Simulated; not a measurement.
AcS (rocksalt structure)

Level of theory: DFT, PBEsol, scalar-relativistic, no spin polarisation; plane waves to 600 eV with PAW datasets, 10×10×10 k-mesh, Gaussian smearing of 0.05 eV. The datasets are the program's generated set soft_2.

```yaml
crystal:
  lattice:
    - [0.00000, 3.00732, 3.00732]
    - [3.00732, 0.00000, 3.00732]
    - [3.00732, 3.00732, 0.00000]
  atoms:
    - { symbol: Ac, position: [0.50000, 0.50000, 0.50000] }
    - { symbol: S, position: [0.00000, 0.00000, 0.00000] }
```

The start was a prototype's sites filled with these elements, not a measured cell.

The cell has space group Fm-3m (read at 0.01 Å). In it the stress is 0.01, 0.01, 0.01, 0.00, 0.00, 0.00 GPa and the largest force component 0.000 eV/Å. Each change below starts from this cell, without further relaxation. Stress is in GPa, positive in compression, in the order xx, yy, zz, yz, xz, xy; energies are counted from the cell above and are free energies with the smearing's entropy, which match forces and stress in a metal.

Question: What happens when atom 2 (S) is moved by 0.08 Å along z?

Answer: The energy changes by 20.8 meV per cell, and the force on it along the shift is -0.523 eV/Å (−F/u = 6.53 eV/Å²). Stress: 0.00, 0.00, 0.55, 0.00, 0.00, 0.00.
```
atom  Fx (eV/Å)     Fy      Fz
 Ac1      0.000  0.000   0.523
  S2      0.000  0.000  -0.523
```
In a harmonic crystal the energy would rise by −½F·u = ½ × 6.53 × 0.08² eV = 20.9 meV, which matches.

Question: What stress follows from an engineering strain of 2 % in xx, atoms carried along?

Answer: -3.77, -0.35, -0.35, 0.00, 0.00, 0.00 GPa; the energy changes by 13.3 meV per cell.
The change of the stress over the strain gives a clamped-atom stiffness of about 189 GPa for this component, a secant value that lies under the elastic constant in tension and over it in compression, by several per cent for each per cent of strain.
In a harmonic crystal the energy would rise by V(½Cε² − σ₀ε), with σ₀ the stress of the unstrained cell, = 12.8 meV, close to the run's value; the rest has the sign of the anharmonic part, which a secant stiffness overstates.

For elements this heavy, spin–orbit coupling would shift levels and gaps; it isn't included here. The cell is a metal with an odd number of electrons, and spin polarisation wasn't tried.

Time and hardware: 3 timed runs behind this (PBEsol single point; inputs of 2 atoms) took 3.9 to 7 s of wall time each, on 4 threads (processor not recorded). The program was a development build.
